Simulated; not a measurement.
Input:

Input:
```yaml
crystal:
  lattice:
    - [6.0814919053, 0.0, 0.0]
    - [0.0, 6.0814919053, 0.0]
    - [0.0, 0.0, 7.686028141]
  atoms:
    - { symbol: La, position: [0.0, 0.5, 0.0] }
    - { symbol: La, position: [0.5, 0.0, 0.0] }
    - { symbol: Ga, position: [0.5, 0.5, 0.160639825] }
    - { symbol: Ga, position: [0.5, 0.5, 0.839360175] }
    - { symbol: Ga, position: [0.0, 0.0, 0.839360175] }
    - { symbol: Ga, position: [0.0, 0.0, 0.160639825] }
    - { symbol: Ga, position: [0.2353308345, 0.7353308345, 0.3416370785] }
    - { symbol: Ga, position: [0.2646691655, 0.2353308345, 0.3416370785] }
    - { symbol: Ga, position: [0.7646691655, 0.2646691655, 0.3416370785] }
    - { symbol: Ga, position: [0.7353308345, 0.7646691655, 0.3416370785] }
    - { symbol: Ga, position: [0.2353308345, 0.2646691655, 0.6583629215] }
    - { symbol: Ga, position: [0.2646691655, 0.7646691655, 0.6583629215] }
    - { symbol: Ga, position: [0.7646691655, 0.7353308345, 0.6583629215] }
    - { symbol: Ga, position: [0.7353308345, 0.2353308345, 0.6583629215] }
kpoints:
  mp_grid: { grid: [7, 7, 6] }
  band_path:
    path:
      - [[0.0, 0.0, 0.0], [0.0, 0.5, 0.0], [0.5, 0.5, 0.0], [0.0, 0.0, 0.0], [0.0, 0.0, 0.5], [0.0, 0.5, 0.5], [0.5, 0.5, 0.5], [0.0, 0.0, 0.5]]  # Γ-X-M-Γ-Z-R-A-Z
      - [[0.0, 0.5, 0.0], [0.0, 0.5, 0.5]]  # X-R
      - [[0.5, 0.5, 0.0], [0.5, 0.5, 0.5]]  # M-A
    npoints: 7
hamiltonian:
  xc: r2scan
  pseudopotentials: { paw: { folder: ./paw }, kind: paw }
scf:
  n_extra_bands: 28
  convergence: { dr2_threshold: 0.0000000001 }
  occupations: { method: gaussian, width: 0.1 }
checkpoint: { write: metal.run }
output:
  forces: true
  stress: true
  eigenvalues: true
  cutoff_correction: 700 eV
  dos:
    e_range: [-15.0, 12.0]
    de: 0.05
    nscf_kmesh: { grid: [10, 10, 8] }
    projected: { site_lists: { cell: [Ga, La] } }
```

Output (shortened):

```
La: projections on atomic orbitals take those of the free atom [Kr 4d10] 4f0 5s2 5p6 5d1 6s2, of charge +0.00 (hamiltonian.pseudopotentials.projection_atoms) …
Pseudopotential: La, paw, valence charge 11
Pseudopotential: Ga, paw, valence charge 13
Functional definition: r2SCAN
Crystal: 14 atoms, lattice volume = 284.264 Å³
Basis set: ecut = 500 eV, 7197 PW (Γ), exchange–correlation on 180×180×240 points (64 copies of the dense FFT grid, shifted against one another)
Bands: 117, of which v1, the nominal top of the filled ones, is band 89 counted from 1 (88 counted from 0)
Symmetry: 16 space group operations
Space group: P4/nbm (ITA 125), of the structure as read, at distance tolerance 6.6e-5 Å
k-points: 40 of 294
SCF iter   1: F=—  HF=-58021.714252 eV  |F-HF|=—  |Δ(HF+E_count)|=         —  Δρ=4.32e-2  dr2=3.03e1  dr2_τ=1.31e-1  ethr=3.10e-3  ⟨swp⟩=5.8  Hψ=18928  notcnv=0  defer=3
preconditioner: auto → Kerker (q_TF=auto, 2.524 Å⁻¹)
SCF iter   2: F=—  HF=-58019.287967 eV  |F-HF|=—  |Δ(HF+E_count)|=    2.43e0  Δρ=2.87e-2  dr2=9.65e0  dr2_τ=4.05e-2  ethr=3.10e-3  ⟨swp⟩=3.4  Hψ=9163  notcnv=0  defer=834
SCF iter   3: F=—  HF=-58019.039837 eV  |F-HF|=—  |Δ(HF+E_count)|=   2.48e-1  Δρ=1.08e-2  dr2=2.33e0  dr2_τ=2.09e-2  ethr=3.10e-3  ⟨swp⟩=4.1  Hψ=7534  notcnv=0  defer=834
SCF iter   4: F=—  HF=-58018.701433 eV  |F-HF|=—  |Δ(HF+E_count)|=   3.38e-1  Δρ=5.02e-3  dr2=2.85e-1  dr2_τ=3.85e-3  ethr=1.31e-3  ⟨swp⟩=2.8  Hψ=8112  notcnv=0  defer=849
SCF iter   5: F=—  HF=-58018.681269 eV  |F-HF|=—  |Δ(HF+E_count)|=   2.02e-2  Δρ=3.29e-3  dr2=7.18e-2  dr2_τ=3.74e-4  ethr=1.60e-4  ⟨swp⟩=2.0  Hψ=4841  notcnv=0  defer=856
SCF iter   6: F=—  HF=-58018.688083 eV  |F-HF|=—  |Δ(HF+E_count)|=   6.81e-3  Δρ=1.22e-3  dr2=5.56e-3  dr2_τ=2.51e-5  ethr=4.04e-5  ⟨swp⟩=3.0  Hψ=7643  notcnv=0  defer=856
SCF iter   7: F=—  HF=-58018.690349 eV  |F-HF|=—  |Δ(HF+E_count)|=   2.27e-3  Δρ=8.54e-4  dr2=1.23e-3  dr2_τ=1.20e-5  ethr=3.12e-6  ⟨swp⟩=2.0  Hψ=7264  notcnv=0  defer=856
SCF iter   8: F=—  HF=-58018.689043 eV  |F-HF|=—  |Δ(HF+E_count)|=   1.31e-3  Δρ=2.09e-4  dr2=8.91e-5  dr2_τ=2.08e-6  ethr=6.89e-7  ⟨swp⟩=2.0  Hψ=7072  notcnv=0  defer=856
SCF iter  15: F=-58018.689136 eV  HF=-58018.689136 eV  |F-HF|=7.28e-12  |Δ(HF+E_count)|=  5.82e-11  Δρ=6.47e-8  dr2=2.48e-11  dr2_τ=2.32e-13  ethr=1.00e-12  ⟨swp⟩=11.1  Hψ=24772  notcnv=0
SCF 1 converged in 15 iterations: F = -58018.689136 eV  dr2 = 2.48e-11
NSCF: frozen V_eff on 66 k-points
NSCF: frozen V_eff on 105 k-points
SCF converged after 15 iterations
Free energy (F): -58018.689136 eV
Harris-Foulkes:  -58018.689136 eV  (|F-HF|=7.28e-12)
Internal energy: -58018.678793 eV  (E = F + TS)
E sigma→0 (E₀):  -58018.683964 eV
Entropy (-TS):   -0.010344 eV (-0.739 meV/atom)
Estimated correction to a cutoff of 700 eV: -0.014216 eV
Fermi energy:    10.632964 eV
--- Per-component energies (eV) ---
  E_band       = -498.021506
  E_kinetic    = 1705.667296
  E_local      = -17289.420821  (includes V_loc(G=0)·N_el)
  E_nonlocal   = -942.780075
  E_hartree    = 11067.297810
  E_xc         = -962.330545
  E_vxc        = -1012.046967  (∫ρ·V_xc dr)
  E_paw        = -34920.308108  (= ΣΔE_a)
  E_vpaw       = -5147.981802  (= ΣTr[D̂ρ^β])
  E_aug_tail   = 0.000405  (compensation charges beyond the density's cutoff)
  E_vtau       = 53.944830  (kinetic-family band-sum trace: ∫τ·v_τ [+ j·A + Jᵃ·Aᵃ] dr)
  E_ewald      = -16669.104416
  E_core_change = -7.700338  (= ΣΔE_core)
  E_smearing   = -0.010344  (= −TS)
  E_closure    =  0.000000  (closes the sum)
  Σ components = -58018.689136   (vs F -58018.689136, Δ=0.00e0)
  [band-id]    e_kinetic+e_local+e_nonlocal+2·e_hartree+e_vxc+e_vpaw+e_augmentation_tail+e_vtau = -498.021515   (vs E_band -498.021506, Δ=-8.50e-6)
--- Forces (eV/Å), atoms counted from 1 ---
  atom   1  La     0.00000000     0.00000000     0.00000000
  atom   2  La     0.00000000     0.00000000     0.00000000
  atom   3  Ga     0.00000000     0.00000000    -0.00001415
  atom   4  Ga     0.00000000     0.00000000     0.00001415
  atom   5  Ga     0.00000000     0.00000000     0.00001415
  atom   6  Ga     0.00000000     0.00000000    -0.00001415
  atom   7  Ga    -0.00002353    -0.00002353    -0.00000319
  atom   8  Ga     0.00002353    -0.00002353    -0.00000319
  atom   9  Ga     0.00002353     0.00002353    -0.00000319
  atom  10  Ga    -0.00002353     0.00002353    -0.00000319
  atom  11  Ga    -0.00002353     0.00002353     0.00000319
  atom  12  Ga     0.00002353     0.00002353     0.00000319
  atom  13  Ga     0.00002353    -0.00002353     0.00000319
  atom  14  Ga    -0.00002353    -0.00002353     0.00000319
  max |Σ_I F_I| component: 6.52e-19 eV/Å
--- Stress (GPa, compression-positive) ---
       -0.002557       0.000000       0.000000
        0.000000      -0.002557       0.000000
        0.000000       0.000000       0.005079
  P = ⅓ Tr σ =  0.0000 GPa ( 0.000 kbar)
--- Band table (eV; the first three rows and the last of 40) ---
  k-point 0: bands = ["-23.3419", "-23.3114", "-6.8891", "-6.8891", "-6.7876", "-6.7045", "-6.6310", "-6.6310", "-5.2413", "-5.1864", "-5.1658", "-5.1658", "-5.1517", "-5.1517", "-5.1218", "-5.0892", "-5.0839", "-5.0490", "-5.0480", "-5.0449", "-5.0449", …
  k-point 1: bands = ["-23.3419", "-23.3114", "-6.8886", "-6.8886", "-6.7892", "-6.7047", "-6.6309", "-6.6309", "-5.2342", "-5.1823", "-5.1626", "-5.1626", "-5.1453", "-5.1453", "-5.1187", "-5.0873", "-5.0812", "-5.0565", "-5.0558", "-5.0558", "-5.0467", …
  k-point 2: bands = ["-23.3419", "-23.3114", "-6.8875", "-6.8875", "-6.7923", "-6.7050", "-6.6308", "-6.6308", "-5.2174", "-5.1730", "-5.1540", "-5.1540", "-5.1294", "-5.1294", "-5.1106", "-5.0851", "-5.0750", "-5.0750", "-5.0721", "-5.0650", "-5.0511", …
  k-point 39: bands = ["-23.3269", "-23.3254", "-6.9640", "-6.9522", "-6.7214", "-6.7169", "-6.6414", "-6.6283", "-5.1879", "-5.1841", "-5.1511", "-5.1449", "-5.1399", "-5.1397", "-5.1066", "-5.1056", "-5.0639", "-5.0573", "-5.0564", "-5.0562", "-5.0533", …
```

Cost: roughly 14 core-minutes on shared cores.

The first step of the workflow began from a Materials Project structure, measured or hypothetical; the Crystallography Open Database copy checked does not list it. Whether it is the stable phase at ambient conditions was not checked. The cell was relaxed with r²SCAN under the symmetry of its start; whether a distortion lowers the energy is not shown. Scalar-relativistic: spin–orbit coupling is off unless named, which matters more the heavier the elements.

Potentials: the earlier of the program's two PAW sets. The files were generated under PBE; for other functionals the program regenerates the frozen cores, and for LDA and PBEsol the local potential too.

The program is a plane-wave DFT code.
